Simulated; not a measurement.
**Settings compared: LaPtSO**

Input:

```yaml
crystal:
  lattice:
    - [3.96951895, -0.00039731, 0.00531437]
    - [-0.00039731, 4.02233954, -0.02628836]
    - [0.0118603, -0.05867148, 8.57467744]
  atoms:
    - { symbol: Pt, position: [0.748032, 0.245261, 0.501658] }
    - { symbol: Pt, position: [0.230333, 0.761237, 0.501146] }
    - { symbol: O, position: [0.754336, 0.244084, 0.003562] }
    - { symbol: O, position: [0.250122, 0.753548, 0.001613] }
    - { symbol: S, position: [0.249885, 0.2455, 0.692928] }
    - { symbol: S, position: [0.743466, 0.741648, 0.308068] }
    - { symbol: La, position: [0.257146, 0.251896, 0.130405] }
    - { symbol: La, position: [0.755314, 0.747327, 0.864776] }
kpoints:
  mp_grid: { grid: [5, 5, 2], shift: [0.0, 0.5, 0.0] }
magnetization:
  spin_polarized: false
scf:
  occupations: { method: gaussian, width: 0.0255 }
hamiltonian:
  pseudopotentials: { kind: paw }
  xc: pbe
basis:
  ecutwfc: 420
output:
  forces: true
  stress: true
  eigenvalues: true
```

The command:

```bash
dft run input.yaml --threads 1 --pin off --max-ram 2560MiB --backend cpu --events-out ev --progress --plain --runs-dir out
```

Origin of the cell: a known structure type with other elements, at an estimated volume, so it need not be a known compound.

Output of this run (shortened):

```
Pseudopotentials: kind: paw
Pseudopotential: Pt, paw, valence charge 18, recommended cutoff 420 eV (normal), Pt.paw
Pseudopotential: O, paw, valence charge 6, recommended cutoff 420 eV (normal), O.paw
Pseudopotential: S, paw, valence charge 6, recommended cutoff 420 eV (normal), S.paw
Pseudopotential: La, paw, valence charge 11, recommended cutoff 420 eV (normal), La.paw
Functional definition: PBE
  exchange = pbe_x(kappa = kappa, mu = beta*pi^2/3)
  correlation = pbe_c(beta = beta)
Crystal: 8 atoms, lattice volume = 136.903 Å³
Basis set: ecut = 420 eV, 2679 PW (Γ), exchange–correlation on 54×54×120 points (8 copies of the dense FFT grid, shifted against one another)
Bands: 50, of which v1, the nominal top of the filled ones, is band 41 counted from 1 (40 counted from 0)
Symmetry: 1 space group operations
[… 10 lines left out …]
Initial density: superposition of atomic densities (neutral atoms: chi_scale 0, normalization atom), corrected by the library's trained network
Functional: x = pbe(κ = 0.804, μ = 0.219515), c = pbe(β = 0.066725)
SCF iter   1: F=—  HF=-40493.907485 eV  Δρ=9.83e-3  dr2=8.10e-2  defer=8
SCF iter   2: F=—  HF=-40493.901783 eV  Δρ=4.58e-3  dr2=2.00e-2  defer=79
SCF iter   3: F=—  HF=-40493.899852 eV  Δρ=8.41e-4  dr2=7.68e-4  defer=79
SCF iter   4: F=—  HF=-40493.899744 eV  Δρ=3.09e-4  dr2=2.56e-4  defer=79
SCF iter   5: F=—  HF=-40493.899715 eV  Δρ=1.30e-4  dr2=4.66e-5  defer=79
SCF iter   6: F=—  HF=-40493.899689 eV  Δρ=7.63e-5  dr2=7.90e-6  defer=79
SCF iter   7: F=—  HF=-40493.899688 eV  Δρ=1.47e-5  dr2=4.17e-7  defer=79
SCF iter   8: F=—  HF=-40493.899688 eV  Δρ=7.93e-6  dr2=1.05e-7
SCF iter   9: F=-40493.899688 eV  HF=-40493.899688 eV  Δρ=3.23e-6  dr2=2.71e-8
SCF 1 converged in 9 iterations: F = -40493.899688 eV  dr2 = 2.71e-8
SCF converged after 9 iterations
Free energy (F): -40493.899688 eV
Harris-Foulkes:  -40493.899688 eV  (|F-HF|=2.00e-8)
Internal energy: -40493.895090 eV  (E = F + TS)
E sigma→0 (E₀):  -40493.897389 eV
Entropy (-TS):   -0.004598 eV (-0.575 meV/atom)
Fermi energy:    13.832472 eV
--- Per-component energies (eV) ---
  E_band       = -463.326045
  E_kinetic    = 2237.391523
  E_local      = -6647.387553  (includes V_loc(G=0)·N_el)
  E_nonlocal   = 748.388156
  E_hartree    = 2628.276158
  E_xc         = -1148.120331
  E_vxc        = -1269.593383  (∫ρ·V_xc dr)
  E_paw        = -31260.762882  (= ΣΔE_a)
  E_vpaw       = -788.677865  (= ΣTr[D̂ρ^β])
  E_aug_tail   = 0.005314  (compensation charges beyond the density's cutoff)
  E_ewald      = -7051.685476
  E_smearing   = -0.004598  (= −TS)
  Σ components = -40493.899688   (vs F -40493.899688, Δ=0.00e0)
--- Forces (eV/Å), atoms counted from 1 ---
  atom   1  Pt    -0.243389     0.299126     0.136665
  atom   2  Pt     0.076141    -0.050589    -0.227667
  atom   3  O      0.043076     0.224930    -0.580900
  atom   4  O      0.157395    -0.267312    -0.273965
  atom   5  S      0.120284    -0.124642    -0.151515
  atom   6  S      0.152620    -0.048577     0.349505
  atom   7  La    -0.226647     0.092468     2.892634
  atom   8  La    -0.079479    -0.125414    -2.144671
  max |Σ_I F_I| component: 8.53e-5 eV/Å
--- Stress (GPa, compression-positive) ---
        7.720331      -0.107976      -0.042106
       -0.107976       6.030414       0.875363
       -0.042105       0.875364       6.557474
  P = ⅓ Tr σ = 6.7694 GPa (67.694 kbar)
```

The same input was run again with these changes:

1. `scf.occupations.method` gaussian → fermi_dirac; `scf.occupations.width` 0.0255 → 0.05; `scf.mixing.preconditioner` default → none
2. `scf.occupations.width` 0.0255 → default; `scf.occupations.method` gaussian → tetrahedron_uncorrected; `hamiltonian.xc` pbe → lda
3. `basis.ecutwfc` 420 → "350 eV"; `scf.eigensolver.kind` default → davidson
4. `basis.ecutrho_ratio` default → 1; `scf.max_iter` default → 80

```tsv
run	end	SCF iterations	P (GPa)	max force component (eV/Å)	moment (μB)	ΔE(σ→0) (meV/atom)
base	converged	9	6.77	2.893	–	0
1	converged	10	6.87	2.884	–	-0.68
2	converged	10	-2.09	2.449	–	–
3	converged	9	6.79	2.888	–	24.25
4	converged	9	7.86	2.886	–	-78.86
```

Energies are compared only where functional, datasets, charge and starting cell are the same.

Not properties of the system: run 3 (too coarse or loose: `basis.ecutwfc` = "350 eV"), run 4 (a density cutoff below four times the waves').

Caveats of the base run: no moments, though an odd count or open d shells may carry them; no spin-orbit coupling, though heavy elements are present; the k mesh is coarse if the cell is a metal.

Run 3: the cutoff lies below the datasets' advice.

Time of the base run: 25 s on 1 thread of Arm Neoverse V1 (shared host), peak memory 0.43 GiB, from the program's own first density.
